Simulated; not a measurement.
Input:

Input:
```yaml
crystal:
  lattice:
    - [0.0, 2.5321973779, 2.5321973779]
    - [2.5321973779, 0.0, 2.5321973779]
    - [2.5321973779, 2.5321973779, 0.0]
  atoms:
    - { symbol: Zr, position: [0.0, 0.0, 0.0] }
    - { symbol: O, position: [0.25, 0.25, 0.25] }
    - { symbol: O, position: [0.75, 0.75, 0.75] }
kpoints:
  mp_grid: { grid: [9, 9, 9] }
basis: { xc_grid: 2 }
hamiltonian:
  xc: pbesol
  pseudopotentials: { kind: paw }
scf:
  occupations: { method: gaussian, width: 0.01 }
relax:
  f_tol: 0.002
  max_steps: 60
  cell: { stress_tol: 0.03 }
output: { eigenvalues: true }
```

Output (shortened):

```
Pseudopotential: Zr, paw, valence charge 12
Pseudopotential: O, paw, valence charge 6
Functional definition: PBEsol
Crystal: 3 atoms, lattice volume = 32.473 Å³
Basis set: ecut = 420 eV, 609 PW (Γ), exchange–correlation on 48×48×48 points (8 copies of the dense FFT grid, shifted against one another)
Bands: 16, of which v1, the nominal top of the filled ones, is band 12 counted from 1 (11 counted from 0)
Symmetry: 48 space group operations
Space group: Fm-3m (ITA 225), of the structure as read, at distance tolerance 3.2e-5 Å
k-points: 35 of 729
SCF iter   1: F=—  HF=-5255.646610 eV  |F-HF|=—  |Δ(HF+E_count)|=         —  Δρ=1.66e-2  dr2=7.11e-2  ethr=1.77e-3  ⟨swp⟩=6.0  Hψ=2675  notcnv=0
preconditioner: auto → none
SCF iter   2: F=—  HF=-5255.637833 eV  |F-HF|=—  |Δ(HF+E_count)|=   8.78e-3  Δρ=1.13e-2  dr2=3.57e-2  ethr=2.96e-4  ⟨swp⟩=2.0  Hψ=1242  notcnv=0
SCF iter   3: F=—  HF=-5255.628487 eV  |F-HF|=—  |Δ(HF+E_count)|=   9.35e-3  Δρ=1.38e-3  dr2=4.02e-4  ethr=1.49e-4  ⟨swp⟩=2.0  Hψ=916  notcnv=0
SCF iter   4: F=—  HF=-5255.628448 eV  |F-HF|=—  |Δ(HF+E_count)|=   3.83e-5  Δρ=3.74e-4  dr2=1.58e-5  ethr=1.67e-6  ⟨swp⟩=2.0  Hψ=1103  notcnv=0
SCF iter   5: F=—  HF=-5255.628396 eV  |F-HF|=—  |Δ(HF+E_count)|=   5.24e-5  Δρ=4.94e-5  dr2=6.88e-7  ethr=6.59e-8  ⟨swp⟩=2.8  Hψ=1025  notcnv=0
SCF iter   6: F=-5255.628396 eV  HF=-5255.628396 eV  |F-HF|=2.39e-9  |Δ(HF+E_count)|=   1.24e-7  Δρ=6.52e-6  dr2=5.96e-9  ethr=4.17e-10  ⟨swp⟩=5.5  Hψ=2528  notcnv=0
SCF 1 converged in 6 iterations: F = -5255.628396 eV  dr2 = 5.96e-9
relax step   1: F+E_penalty+E_count = -5255.62839572 eV  Δ(F+E_penalty+E_count) = +0.000e0 eV  max|allowed force component| = 4.240e-18 eV/Å  Δτ_max = 0.0000 Å  P = -0.049 GPa  Ω = 32.473 Å³  (6 SCF iters, dr2 threshold 1.00e-7 eV, accepted)
Crystal: 3 atoms, lattice volume = 32.466 Å³
iter 1 solved again at ethr=2.15e-9 eV; its pass at ethr=3.10e-3 eV (dr2=5.16e-7 eV) is discarded
SCF iter   1: F=—  HF=-5255.628487 eV  |F-HF|=—  |Δ(HF+E_count)|=         —  Δρ=3.94e-5  dr2=4.19e-7  ethr=2.15e-9  ⟨swp⟩=2.2  Hψ=3316  notcnv=0
preconditioner: auto → none
SCF iter   2: F=—  HF=-5255.628430 eV  |F-HF|=—  |Δ(HF+E_count)|=   5.73e-5  Δρ=2.60e-5  dr2=2.03e-7  ethr=1.75e-9  ⟨swp⟩=2.0  Hψ=840  notcnv=0
SCF iter   3: F=—  HF=-5255.628430 eV  |F-HF|=—  |Δ(HF+E_count)|=   4.91e-8  Δρ=5.16e-6  dr2=9.42e-9  ethr=8.44e-10  ⟨swp⟩=2.0  Hψ=772  notcnv=0
SCF iter   4: F=-5255.628430 eV  HF=-5255.628430 eV  |F-HF|=8.28e-11  |Δ(HF+E_count)|=  6.79e-10  Δρ=1.35e-6  dr2=5.74e-10  ethr=2.48e-11  ⟨swp⟩=4.0  Hψ=1786  notcnv=0
SCF 2 converged in 4 iterations: F = -5255.628430 eV  dr2 = 5.74e-10
relax step   2: F+E_penalty+E_count = -5255.62842974 eV  Δ(F+E_penalty+E_count) = -3.402e-5 eV  max|allowed force component| = 5.975e-18 eV/Å  Δτ_max = 0.0000 Å  P = +0.009 GPa  Ω = 32.466 Å³  energy of the carried Pulay correction = +3.314e-5 eV  (4 SCF …
Crystal: 3 atoms, lattice volume = 32.466 Å³
iter 1 solved again at ethr=5.01e-8 eV; its pass at ethr=3.10e-3 eV (dr2=1.20e-5 eV) is discarded
SCF iter   1: F=—  HF=-5255.628487 eV  |F-HF|=—  |Δ(HF+E_count)|=         —  Δρ=3.56e-6  dr2=3.22e-9  ethr=5.01e-8  ⟨swp⟩=3.2  Hψ=4355  notcnv=0
preconditioner: auto → none
SCF iter   2: F=—  HF=-5255.628430 eV  |F-HF|=—  |Δ(HF+E_count)|=   5.69e-5  Δρ=4.43e-6  dr2=5.33e-9  ethr=1.34e-11  ⟨swp⟩=3.0  Hψ=1373  notcnv=0
SCF iter   3: F=—  HF=-5255.628430 eV  |F-HF|=—  |Δ(HF+E_count)|=   1.16e-9  Δρ=1.55e-6  dr2=3.84e-10  ethr=1.34e-11  ⟨swp⟩=2.0  Hψ=767  notcnv=0
SCF iter   4: F=—  HF=-5255.628430 eV  |F-HF|=—  |Δ(HF+E_count)|=  8.37e-11  Δρ=3.73e-7  dr2=1.77e-11  ethr=1.60e-12  ⟨swp⟩=2.5  Hψ=773  notcnv=0
SCF iter   5: F=-5255.628430 eV  HF=-5255.628430 eV  |F-HF|=0.00e0  |Δ(HF+E_count)|=  1.18e-11  Δρ=1.78e-8  dr2=1.00e-13  ethr=1.00e-12  ⟨swp⟩=5.1  Hψ=2200  notcnv=0
SCF 3 converged in 5 iterations: F = -5255.628430 eV  dr2 = 1.00e-13
relax step   3: F+E_penalty+E_count = -5255.62842974 eV  Δ(F+E_penalty+E_count) = -1.519e-10 eV  max|allowed force component| = 6.939e-18 eV/Å  Δτ_max = 0.0000 Å  P = +0.007 GPa  Ω = 32.466 Å³  stress off target by 7.21e-3 GPa  SCF on the basis re-selected at …
basis re-selected at this cell: Δ(F+E_penalty+E_count) = -1.519e-10 eV, ΔP = -0.002 GPa vs the last step
the relaxation is at rest under the 48 symmetry operations that the run kept from its start: a minimum is not shown …
SCF converged after 5 iterations
Stability not checked: this state was not tested for a lower state beside it, because too few of the mixer's solves of this state at the end of the SCF gave a …
Free energy (F): -5255.628430 eV
Harris-Foulkes:  -5255.628430 eV  (|F-HF|=0.00e0)
Internal energy: -5255.628430 eV  (E = F + TS)
E sigma→0 (E₀):  -5255.628430 eV
Fermi energy:    13.904706 eV
--- Per-component energies (eV) ---
  E_band       = -57.473927
  E_kinetic    = 687.226493
  E_local      = -1126.356269  (includes V_loc(G=0)·N_el)
  E_nonlocal   = 173.435792
  E_hartree    = 370.215353
  E_xc         = -308.978530
  E_vxc        = -381.055057  (∫ρ·V_xc dr)
  E_paw        = -3203.483658  (= ΣΔE_a)
  E_vpaw       = -151.160627  (= ΣTr[D̂ρ^β])
  E_aug_tail   = 0.005034  (compensation charges beyond the density's cutoff)
  E_ewald      = -1847.928941
  E_core_change = 0.236296  (= ΣΔE_core)
  E_smearing   =  0.000000  (= −TS)
  E_closure    = 0.000000  (closes the sum)
  Σ components = -5255.628430   (vs F -5255.628430, Δ=0.00e0)
  [band-id]    e_kinetic+e_local+e_nonlocal+2·e_hartree+e_vxc+e_vpaw+e_augmentation_tail = -57.473927   (vs E_band -57.473927, Δ=9.76e-8)
--- Forces (eV/Å), atoms counted from 1 ---
  atom   1  Zr     0.00000000     0.00000000     0.00000000
  atom   2  O      0.00000000     0.00000000     0.00000000
  atom   3  O      0.00000000     0.00000000     0.00000000
  max |Σ_I F_I| component: 6.51e-18 eV/Å
--- Stress (GPa, compression-positive) ---
        0.007206       0.000000       0.000000
        0.000000       0.007206       0.000000
        0.000000       0.000000       0.007206
  P = ⅓ Tr σ = 0.0072 GPa (0.072 kbar)
--- Band table (eV; the first three rows and the last of 35) ---
  k-point 0: bands = ["-35.6113", "-13.4712", "-13.4712", "-13.4712", "-5.9507", "-3.2781", "6.8924", "6.8924", "6.8924", "11.7204", "11.7204", "11.7204", "15.5948", "15.5948", "18.7494", "21.8478"]
  k-point 1: bands = ["-35.6052", "-13.5705", "-13.4803", "-13.4803", "-5.7644", "-3.4125", "7.0158", "7.0158", "7.2418", "11.4139", "11.4814", "11.4814", "15.8439", "15.8439", "19.1503", "21.3825"]
  k-point 2: bands = ["-35.5898", "-13.8063", "-13.5032", "-13.5032", "-5.3337", "-3.6806", "7.3319", "7.3319", "8.1028", "10.7637", "11.0266", "11.0266", "16.2611", "16.2611", "19.2663", "21.2323"]
  k-point 34: bands = ["-35.5429", "-14.0414", "-13.9214", "-13.6560", "-4.1713", "-4.0650", "7.2689", "7.7039", "9.5516", "9.9775", "10.9712", "11.9089", "16.6369", "16.8591", "18.6675", "18.8637"]
--- Relaxed structure (2 steps of the walk, 2 accepted, 1 SCFs on fresh bases) ---
  F+E_penalty+E_count = -5255.62842974 eV   max|allowed force component| = 6.939e-18 eV/Å   (the final SCF, on the basis selected at the relaxed cell)
  cell:  # Å, volume = 32.4659 Å³
    - [0.0, 2.5320126899092448, 2.5320126899092448]
    - [2.5320126899092448, 0.0, 2.5320126899092448]
    - [2.5320126899092448, 2.5320126899092448, 0.0]
  atoms:
    - { symbol: Zr, position: [0.0, 0.0, 0.0] }
    - { symbol: O, position: [0.25, 0.25, 0.25] }
    - { symbol: O, position: [0.7500000000000001, 0.7500000000000001, 0.7500000000000001] }
```

Cost: around 2.7 core-seconds (rough) on shared cores.

This is a known high-temperature phase of the composition, computed here at zero pressure and temperature. The PBEsol relaxation kept the symmetry of its start; its stability against distortions is not shown here. No spin polarisation was allowed. Scalar-relativistic: spin–orbit coupling is off unless named, which matters more the heavier the elements.

Potentials: the later of the program's two PAW sets.

The program is a plane-wave DFT code.
